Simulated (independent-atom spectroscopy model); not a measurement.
Computed as the mass-weighted sum of elemental attenuation coefficients from the Elam tables. Densities come from database cells, mostly DFT-relaxed, and some compounds are hypothetical. Photon energy 140.5 keV.

Task: Order these materials by narrow-beam half-value layer (mm), smallest first.
A. CeGe₂Au₂ (10.977 g/cm³)
B. HoSi₂Cu₂ (7.524 g/cm³)
C. Se₃Br (4.289 g/cm³)
D. Cu₂AgO₄ (5.777 g/cm³)
E. Er₅In₄Pd₂ (9.427 g/cm³)
F. Nd₂Al₉Co₃ (4.987 g/cm³)

Result: A (0.410), E (0.649), B (1.15), F (2.48), D (3.32), C (5.21).
